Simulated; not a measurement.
Relaxed-ion elastic tensor of Mg (hcp (Mg type), space group No. 194) in GPa (Voigt order), plane-wave PAW PBEsol; density 1.79 g/cm³, 22.49 Å³ per atom.

```tsv
	1	2	3	4	5	6
1	60.9	28.7	21.6	0.0	0.0	0.0
2	28.7	60.9	21.6	0.0	0.0	0.0
3	21.6	21.6	72.3	0.0	0.0	0.0
4	0.0	0.0	0.0	19.0	0.0	0.0
5	0.0	0.0	0.0	0.0	19.0	0.0
6	0.0	0.0	0.0	0.0	0.0	16.1
```

Problem. Is the crystal mechanically stable?

Solution. Yes: the smallest eigenvalue of C is 16.1 GPa.

Problem. Work out the Voigt, Reuss and Hill averages.

Solution. K_V = 37.5, K_R = 37.5, K_H = 37.5; G_V = 19.0, G_R = 18.5, G_H = 18.7 GPa.

Problem. Give Young's modulus, Poisson's ratio, Pugh's ratio and the universal anisotropy index.

Solution. E = 9KG/(3K + G) = 48.2 GPa; ν = 0.29; K/G = 2.00 (ductile by the Pugh limit of 1.75); A_U = 5G_V/G_R + K_V/K_R − 6 = 0.12.

Problem. Estimate the sound speeds and the Debye temperature.

Solution. v_l = √((K + 4G/3)/ρ) = 5900 m/s, v_t = √(G/ρ) = 3230 m/s, mean 3600 m/s; Θ = (h/k)(3n/4πV)^(1/3) v_m = 380 K.

Problem. Solve the Christoffel equation for the three sound speeds along x, y, z.

Solution. Eigenvalues of C_ijkl n_j n_l equal ρv². In km/s, slowest first: x 2.99, 3.26, 5.82; y 2.99, 3.26, 5.82; z 3.26, 3.26, 6.35.

Problem. How much does each axis shrink under pressure?

Solution. Linear compressibilities β_i = Σ_j S_ij (j = 1 to 3): x 9.1, y 9.1, z 8.4 per TPa.

Space group P6_3/mmc (hcp (Mg type)). Symmetry was held in the PBEsol relaxation; of distortions, only those at the zone centre were tested. As this level gives no gap, shear constants depend on the k-mesh and smearing (Fermi–Dirac, 0.1 eV here). On the denser mesh and wider smearing of the elastic run this cell carries a stress of 0.5 GPa.

Potentials: the earlier of the program's two PAW sets. The files were generated under PBE; for other functionals the program regenerates the frozen cores, and for LDA and PBEsol the local potential too.
